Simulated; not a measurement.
### Question
LaSb (rock salt, Fm-3m) is relaxed with PBE in a plane-wave PAW code. What lattice parameters of the conventional cell result?

### Answer
a = 6.549 Å.

### Question
Is it a metal or does it have a gap at this level?

### Answer
No gap at this level.

The workflow started from an entry of the Crystallography Open Database (COD). Its standing as an ambient phase is unchecked. Symmetry was held in the PBE relaxation; whether a distortion lowers the energy is not shown. Scalar-relativistic: spin–orbit coupling is off unless named, which matters more the heavier the elements.

Potentials: the later of the program's two PAW sets.
